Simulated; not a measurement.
MgSe:
```cif
data_Mg4Se4
_chemical_formula_sum 'Mg4 Se4'
_space_group_name_H-M_alt 'Fm-3m'
_space_group_IT_number 225
_space_group_name_Hall '-F 4 2 3'
_cell_length_a 5.44984
_cell_length_b 5.44984
_cell_length_c 5.44984
_cell_angle_alpha 90.000
_cell_angle_beta 90.000
_cell_angle_gamma 90.000
loop_
_atom_site_label
_atom_site_type_symbol
_atom_site_symmetry_multiplicity
_atom_site_Wyckoff_symbol
_atom_site_fract_x
_atom_site_fract_y
_atom_site_fract_z
_atom_site_occupancy
Mg1 Mg 4 b 0.50000 0.50000 0.50000 1
Se1 Se 4 a 0.00000 0.00000 0.00000 1
```
(The calculation used a cell of 2 atoms; values per cell refer to that cell.)

Relaxed with PBEsol.

Task: Give the optical modes at the zone centre with their infrared and Raman activity from DFPT, the unnamed program at the PBEsol level (PAW).

Result: Transverse frequencies, without the LO–TO term; a row sums one degenerate level.

| ω (cm⁻¹) | degeneracy | IR ((D/Å)²/amu) | Raman (Å⁴/amu) | activity | symmetry |
|---|---|---|---|---|---|
| 189 | 3 | 22.06 | 0 | IR | T1u |

Task: How high does the top mode go among those that the LO–TO term moves?

Result: 306 cm⁻¹ for q along x.

The cell was relaxed with PBEsol under the symmetry of its start; phonons on a q-mesh show no instability.

Potentials: the later of the program's two PAW sets.
